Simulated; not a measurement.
Which starts lead to the lowest Ho₂O₃ cell?

These are results of DFT PBE, scalar-relativistic, plane waves, PAW, and for the lanthanide a 4f-in-core norm-conserving potential, in the program, not measurements. Each cell gets a short relaxation within its symmetry: 690 eV, a coarse mesh through Γ, smearing of 0.15 eV, at most 16 steps to 0.08 eV/Å and 0.8 GPa. No spin polarisation. Energies are free energies per atom, good to about 0.1 eV/atom between metallic cells, end volumes are rough, and groups of ends are read at 0.1 Å.

The candidates are structure types from databases with the species swapped and random cells on Wyckoff sites, with guessed sizes. Not shown: 1 further candidate, unfinished, in doubt or set aside.

```csv
#,made from,sites,V start (Å³/atom)
1,random sites (P6/mmm),"Ho 4h; O 3f, 1b, 2e",16.0
2,random sites (C2/m),"Ho 4g; O 4h, 2b",14.6
3,random sites (P4/mmm),"Ho 2g; O 2f, 1c",18.2
4,Ce2O3 cell (P321),Ho 2d; O 3e,13.7
5,random sites (I4mm),"Ho 4b; O 4b, 2a",17.2
6,random sites (P-3m1),"Ho 2d; O 2c, 1a",17.3
7,random sites (P6/mmm),"Ho 2e; O 2c, 1a",18.5
8,random sites (R-3m),"Ho 3b, 3a; O 9e",15.4
9,random sites (Immm),"Ho 2d, 2a; O 4j, 2b",18.9
10,random sites (P-6m2),"Ho 3j, 1d; O 3k, 3k",19.0
11,random sites (R-3m),"Ho 9d, 3a; O 18h",14.6
12,random sites (R-3m),"Ho 3a, 6c, 3b; O 9e, 9d",17.1
13,Ti2Ga3 cell (P4/m),"Ho 4k; O 1a, 1d, 4j",14.4
14,random sites (Pm-3m),"Ho 1b, 1a; O 3c",18.2
15,Sc2Se3 cell (Immm),"Ho 4j; O 2c, 4i",15.5
16,random sites (P4_2/mmc),"Ho 2b, 2c; O 2f, 4k",17.6
17,random sites (Pm-3m),"Ho 1a, 1b; O 3d",17.8
18,random sites (P4/mmm),"Ho 2e; O 1a, 2h",17.8
19,random sites (P31m),Ho 2b; O 3c,18.4
20,random sites (Pmmn),"Ho 2a, 2a; O 4c, 2b",17.4
21,B3Ru2 cell (P6_3/mmc),"Ho 4f; O 2d, 4f",14.4
22,random sites (Immm),"Ho 4j; O 4h, 2c",16.8
23,random sites (Im-3m),"Ho 6b, 2a; O 12d",17.5
24,Tm2O3 cell (P-3m1),"Ho 2d; O 2d, 1a",13.0
```

**Question.** Which candidates end lowest after the short relaxation, and how do the others rank?

**Answer.** The lowest end has space group P-3m1 (No. 164) and 13.4 Å³/atom; only candidate 24 reaches it. The lowest start before relaxing, candidate 24, is that one. 1 other end lies within 0.1 eV/atom of it, so the top isn't resolved yet.

| # | E start (eV/atom) | E end (eV/atom) | end group | V end (Å³/atom) | finished | same end as |
| --- | --- | --- | --- | --- | --- | --- |
| 24 | 0.01 | 0.00 | P-3m1 | 13.4 | yes | - |
| 15 | 0.20 | 0.03 | Immm | 15.7 | yes | - |
| 2 | 3.19 | 0.14 | I4/mmm | 20.1 | stopped early | - |
| 19 | 4.45 | 0.20 | P6/mmm | 17.9 | stopped early | - |
| 21 | 1.69 | 0.43 | P6_3/mmc | 14.0 | yes | - |
| 6 | 2.47 | 0.49 | P-3m1 | 16.7 | stopped early | - |
| 13 | 2.06 | 0.57 | P4/m | 12.5 | yes | - |
| 22 | 4.30 | 0.75 | Immm | 18.3 | yes | - |
| 4 | 3.50 | 0.87 | P321 | 16.1 | stopped early | - |
| 14 | 1.05 | 0.88 | Pm-3m | 15.4 | yes | - |
| 17 | 1.00 | 0.88 | Pm-3m | 15.3 | yes | 14 |
| 8 | 2.62 | 0.88 | Pm-3m | 15.7 | stopped early | 14 |
| 12 | 1.67 | 0.90 | Pm-3m | 15.4 | yes | 14 |
| 20 | 2.71 | 1.02 | Pmmn | 13.7 | stopped early | - |
| 5 | 2.51 | 1.43 | I4/mmm | 18.8 | yes | - |
| 10 | 6.67 | 1.52 | P-6m2 | 25.5 | stopped early | - |
| 18 | 2.37 | 1.58 | P4/mmm | 13.9 | yes | - |
| 1 | 3.62 | 2.11 | P6/mmm | 17.2 | yes | - |
| 23 | 3.96 | 2.18 | Im-3m | 29.8 | yes | - |
| 9 | 3.17 | 2.26 | Immm | 23.4 | yes | - |
| 11 | 5.33 | 2.28 | R-3m | 22.0 | stopped early | - |
| 3 | 3.32 | 2.65 | P4/mmm | 19.0 | yes | - |
| 16 | 5.74 | 2.99 | P4_2/mmc | 27.3 | yes | - |
| 7 | 3.69 | 3.13 | P6/mmm | 21.1 | yes | - |

Energies count from the lowest end; groups are read at 0.1 Å. Cells stopped early, at the step cap or the time limit, are upper bounds. Ends are matched loosely, so a merged end can be a slightly distorted copy, and ends listed apart can be strained forms of one structure.

The runs shown took about 22 CPU minutes on Arm Neoverse V1, a shared host. Some structure types and database cells were kept out of the candidates from the start, so a known form may be missing.

The lanthanide is trivalent by construction, without f bands, f moments or other valences.
